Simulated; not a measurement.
Input file for the program:

Input:
```yaml
crystal:
  lattice:
    - [0.0, 3.4646939323, 3.4646939323]
    - [3.4646939323, 0.0, 3.4646939323]
    - [3.4646939323, 3.4646939323, 0.0]
  atoms:
    - { symbol: Rb, position: [0.0, 0.0, 0.0] }
    - { symbol: B, position: [0.5, 0.5, 0.5] }
    - { symbol: H, position: [0.1939010383, 0.6020329872, 0.6020329872] }
    - { symbol: H, position: [0.6020329872, 0.6020329872, 0.6020329872] }
    - { symbol: H, position: [0.6020329872, 0.1939010383, 0.6020329872] }
    - { symbol: H, position: [0.6020329872, 0.6020329872, 0.1939010383] }
kpoints:
  mp_grid: { grid: [7, 7, 7] }
hamiltonian:
  xc: r2scan
  pseudopotentials: { kind: paw }
scf:
  occupations: { method: gaussian, width: 0.01 }
relax:
  f_tol: 0.01
  max_steps: 60
  cell: { stress_tol: 0.015 }
output: { eigenvalues: true }
```

Output (shortened):

```
Pseudopotential: Rb, paw, valence charge 9
Pseudopotential: B, paw, valence charge 3
Pseudopotential: H, paw, valence charge 1
Functional definition: r2SCAN
Crystal: 6 atoms, lattice volume = 83.181 Å³
Basis set: ecut = 500 eV, 2085 PW (Γ), exchange–correlation on 144×144×144 points (64 copies of the dense FFT grid, shifted against one another)
Bands: 14, of which v1, the nominal top of the filled ones, is band 8 counted from 1 (7 counted from 0)
Symmetry: 24 space group operations
Space group: F-43m (ITA 216), of the structure as read, at distance tolerance 4.4e-5 Å
k-points: 20 of 343 (time reversal used)
SCF iter   1: F=—  HF=-3501.121076 eV  |F-HF|=—  |Δ(HF+E_count)|=         —  Δρ=3.42e-3  dr2=7.13e-3  dr2_τ=1.66e-1  ethr=1.77e-3  ⟨swp⟩=6.5  Hψ=1961  notcnv=0
preconditioner: auto → none
SCF iter   2: F=—  HF=-3501.039068 eV  |F-HF|=—  |Δ(HF+E_count)|=   8.20e-2  Δρ=1.91e-3  dr2=1.49e-3  dr2_τ=1.16e-4  ethr=4.45e-5  ⟨swp⟩=3.0  Hψ=756  notcnv=0  defer=32
SCF iter   3: F=—  HF=-3501.039381 eV  |F-HF|=—  |Δ(HF+E_count)|=   3.13e-4  Δρ=4.47e-4  dr2=2.09e-4  dr2_τ=1.48e-5  ethr=9.33e-6  ⟨swp⟩=2.4  Hψ=427  notcnv=0  defer=32
SCF iter   4: F=—  HF=-3501.039365 eV  |F-HF|=—  |Δ(HF+E_count)|=   1.57e-5  Δρ=2.25e-4  dr2=4.98e-5  dr2_τ=4.68e-6  ethr=1.31e-6  ⟨swp⟩=3.0  Hψ=563  notcnv=0  defer=32
SCF iter   5: F=—  HF=-3501.039352 eV  |F-HF|=—  |Δ(HF+E_count)|=   1.30e-5  Δρ=1.13e-4  dr2=1.13e-5  dr2_τ=2.80e-7  ethr=3.12e-7  ⟨swp⟩=2.0  Hψ=320  notcnv=0  defer=32
SCF iter   6: F=—  HF=-3501.039351 eV  |F-HF|=—  |Δ(HF+E_count)|=   1.84e-6  Δρ=3.07e-5  dr2=8.58e-7  dr2_τ=1.34e-8  ethr=7.06e-8  ⟨swp⟩=2.5  Hψ=337  notcnv=0  defer=32
SCF iter   7: F=-3501.039350 eV  HF=-3501.039350 eV  |F-HF|=7.53e-9  |Δ(HF+E_count)|=   1.50e-7  Δρ=4.89e-6  dr2=1.71e-8  dr2_τ=3.17e-10  ethr=6.25e-10  ⟨swp⟩=9.5  Hψ=1640  notcnv=0
SCF 1 converged in 7 iterations: F = -3501.039350 eV  dr2 = 1.71e-8
relax step   1: F+E_penalty+E_count = -3501.03935036 eV  Δ(F+E_penalty+E_count) = +0.000e0 eV  max|allowed force component| = 3.566e-4 eV/Å  Δτ_max = 0.0000 Å  P = +0.032 GPa  Ω = 83.181 Å³  (7 SCF iters, dr2 threshold 1.00e-7 eV, accepted)
Crystal: 6 atoms, lattice volume = 83.317 Å³
iter 1 solved again at ethr=7.33e-8 eV; its pass at ethr=3.10e-3 eV (dr2=1.17e-5 eV) is discarded
SCF iter   1: F=—  HF=-3501.039311 eV  |F-HF|=—  |Δ(HF+E_count)|=         —  Δρ=1.07e-4  dr2=1.09e-5  dr2_τ=6.09e-6  ethr=7.33e-8  ⟨swp⟩=2.0  Hψ=1938  notcnv=0
preconditioner: auto → none
SCF iter   2: F=—  HF=-3501.039337 eV  |F-HF|=—  |Δ(HF+E_count)|=   2.56e-5  Δρ=5.18e-5  dr2=1.69e-6  dr2_τ=8.45e-8  ethr=6.84e-8  ⟨swp⟩=2.0  Hψ=560  notcnv=0
SCF iter   3: F=—  HF=-3501.039334 eV  |F-HF|=—  |Δ(HF+E_count)|=   2.41e-6  Δρ=1.28e-5  dr2=1.76e-7  dr2_τ=1.53e-8  ethr=1.06e-8  ⟨swp⟩=2.0  Hψ=360  notcnv=0
SCF iter   4: F=—  HF=-3501.039334 eV  |F-HF|=—  |Δ(HF+E_count)|=   3.26e-8  Δρ=3.47e-6  dr2=5.96e-9  dr2_τ=6.90e-10  ethr=1.10e-9  ⟨swp⟩=2.0  Hψ=344  notcnv=0
SCF iter   5: F=-3501.039334 eV  HF=-3501.039334 eV  |F-HF|=2.23e-10  |Δ(HF+E_count)|=   6.52e-9  Δρ=9.12e-7  dr2=2.79e-10  dr2_τ=2.87e-11  ethr=1.56e-11  ⟨swp⟩=5.0  Hψ=967  notcnv=0
SCF 2 converged in 5 iterations: F = -3501.039334 eV  dr2 = 2.79e-10
relax step   2: F+E_penalty+E_count = -3501.03933435 eV  Δ(F+E_penalty+E_count) = +1.601e-5 eV  max|allowed force component| = 6.596e-4 eV/Å  Δτ_max = 0.0006 Å  P = +0.010 GPa  Ω = 83.317 Å³  energy of the carried Pulay correction = -3.127e-5 eV  (5 SCF …
Crystal: 6 atoms, lattice volume = 83.317 Å³
iter 1 solved again at ethr=1.68e-7 eV; its pass at ethr=3.10e-3 eV (dr2=2.69e-5 eV) is discarded
SCF iter   1: F=—  HF=-3501.039358 eV  |F-HF|=—  |Δ(HF+E_count)|=         —  Δρ=2.46e-6  dr2=1.31e-9  dr2_τ=2.15e-9  ethr=1.68e-7  ⟨swp⟩=3.4  Hψ=2930  notcnv=0
preconditioner: auto → none
SCF iter   2: F=—  HF=-3501.039357 eV  |F-HF|=—  |Δ(HF+E_count)|=   6.15e-7  Δρ=1.53e-6  dr2=9.35e-10  dr2_τ=6.27e-10  ethr=8.20e-12  ⟨swp⟩=4.1  Hψ=679  notcnv=0
SCF iter   3: F=—  HF=-3501.039357 eV  |F-HF|=—  |Δ(HF+E_count)|=  1.43e-10  Δρ=1.00e-6  dr2=2.11e-10  dr2_τ=1.43e-10  ethr=5.84e-12  ⟨swp⟩=2.2  Hψ=333  notcnv=0
SCF iter   4: F=—  HF=-3501.039357 eV  |F-HF|=—  |Δ(HF+E_count)|=  4.13e-10  Δρ=1.31e-7  dr2=6.34e-12  dr2_τ=8.90e-12  ethr=1.32e-12  ⟨swp⟩=2.8  Hψ=436  notcnv=0
SCF iter   5: F=-3501.039357 eV  HF=-3501.039357 eV  |F-HF|=4.55e-13  |Δ(HF+E_count)|=  6.82e-12  Δρ=6.40e-8  dr2=3.06e-12  dr2_τ=8.46e-13  ethr=1.00e-12  ⟨swp⟩=6.0  Hψ=1076  notcnv=0
SCF 3 converged in 5 iterations: F = -3501.039357 eV  dr2 = 3.06e-12
relax step   3: F+E_penalty+E_count = -3501.03935748 eV  Δ(F+E_penalty+E_count) = -2.313e-5 eV  max|allowed force component| = 6.565e-4 eV/Å  Δτ_max = 0.0000 Å  P = +0.010 GPa  Ω = 83.317 Å³  stress off target by 9.81e-3 GPa  SCF on the basis re-selected at …
basis re-selected at this cell: Δ(F+E_penalty+E_count) = -2.313e-5 eV, ΔP = +0.000 GPa vs the last step
the relaxation is at rest under the 24 symmetry operations that the run kept from its start: a minimum is not shown …
SCF converged after 5 iterations
Stability not checked: this state was not tested for a lower state beside it, because too few of the mixer's solves of this state at the end of the SCF gave a …
Free energy (F): -3501.039357 eV
Harris-Foulkes:  -3501.039357 eV  (|F-HF|=4.55e-13)
Internal energy: -3501.039357 eV  (E = F + TS)
E sigma→0 (E₀):  -3501.039357 eV
Fermi energy:    1.929132 eV
--- Per-component energies (eV) ---
  E_band       = -131.712447
  E_kinetic    = 299.029862
  E_local      = -719.059411  (includes V_loc(G=0)·N_el)
  E_nonlocal   = 189.762146
  E_hartree    = 186.891424
  E_xc         = -193.622628
  E_vxc        = -244.921460  (∫ρ·V_xc dr)
  E_paw        = -2717.201800  (= ΣΔE_a)
  E_vpaw       = -43.354278  (= ΣTr[D̂ρ^β])
  E_aug_tail   = -0.001869  (compensation charges beyond the density's cutoff)
  E_vtau       = 13.049698  (kinetic-family band-sum trace: ∫τ·v_τ [+ j·A + Jᵃ·Aᵃ] dr)
  E_ewald      = -546.671713
  E_core_change = -0.165369  (= ΣΔE_core)
  E_smearing   =  0.000000  (= −TS)
  E_closure    = 0.000000  (closes the sum)
  Σ components = -3501.039357   (vs F -3501.039357, Δ=0.00e0)
  [band-id]    e_kinetic+e_local+e_nonlocal+2·e_hartree+e_vxc+e_vpaw+e_augmentation_tail+e_vtau = -131.712464   (vs E_band -131.712447, Δ=-1.70e-5)
--- Forces (eV/Å), atoms counted from 1 ---
  atom   1  Rb     0.00000000     0.00000000     0.00000000
  atom   2  B      0.00000000     0.00000000     0.00000000
  atom   3  H      0.00065652    -0.00065652    -0.00065652
  atom   4  H      0.00065652     0.00065652     0.00065652
  atom   5  H     -0.00065652     0.00065652    -0.00065652
  atom   6  H     -0.00065652    -0.00065652     0.00065652
  max |Σ_I F_I| component: 1.02e-16 eV/Å
--- Stress (GPa, compression-positive) ---
        0.009812       0.000000       0.000000
        0.000000       0.009812       0.000000
        0.000000       0.000000       0.009812
  P = ⅓ Tr σ = 0.0098 GPa (0.098 kbar)
--- Band table (eV; the first three rows and the last of 20) ---
  k-point 0: bands = ["-25.7604", "-9.2674", "-9.2674", "-9.2674", "-7.3433", "-1.3341", "-1.3341", "-1.3341", "5.5241", "6.8967", "6.8967", "6.8967", "8.6143", "8.6143"]
  k-point 1: bands = ["-25.7590", "-9.3502", "-9.2694", "-9.2694", "-7.2035", "-1.5399", "-1.3801", "-1.3801", "5.8321", "6.7206", "7.1033", "7.1033", "8.9080", "8.9080"]
  k-point 2: bands = ["-25.7557", "-9.5087", "-9.2738", "-9.2738", "-6.9054", "-1.9800", "-1.4805", "-1.4805", "6.2080", "7.0327", "7.7247", "7.7247", "9.6254", "9.6254"]
  k-point 19: bands = ["-25.7505", "-9.4475", "-9.4011", "-9.3379", "-6.8201", "-2.0918", "-1.6638", "-1.4989", "6.2467", "7.1888", "8.6358", "9.7099", "9.9862", "10.7547"]
--- Relaxed structure (2 steps of the walk, 2 accepted, 1 SCFs on fresh bases) ---
  F+E_penalty+E_count = -3501.03935748 eV   max|allowed force component| = 6.565e-4 eV/Å   (the final SCF, on the basis selected at the relaxed cell)
  cell:  # Å, volume = 83.3168 Å³
    - [0.0, 3.4665773853238666, 3.4665773853238666]
    - [3.4665773853238666, 0.0, 3.4665773853238666]
    - [3.4665773853238666, 3.4665773853238666, 0.0]
  atoms:
    - { symbol: Rb, position: [6.944109382261503e-18, 6.936286164730092e-18, 6.93889390390723e-18] }
    - { symbol: B, position: [0.5, 0.5, 0.5] }
    - { symbol: H, position: [0.19405949151459134, 0.6019801694951361, 0.6019801694951361] }
    - { symbol: H, position: [0.6019801694951361, 0.6019801694951361, 0.6019801694951361] }
    - { symbol: H, position: [0.6019801694951361, 0.19405949151459134, 0.6019801694951361] }
    - { symbol: H, position: [0.6019801694951361, 0.6019801694951361, 0.19405949151459134] }
```

Cost: about 24 core-seconds (a rough figure) on shared cores.

The workflow started from a Materials Project entry (that database holds measured and hypothetical structures alike); the Crystallography Open Database copy checked does not list it. Its standing as an ambient phase is unchecked. The cell was relaxed with r²SCAN under the symmetry of its start; its stability against distortions is not shown here. Scalar-relativistic: spin–orbit coupling is off unless named, which matters more the heavier the elements.

Potentials: the later of the program's two PAW sets.

The program is a plane-wave DFT code.
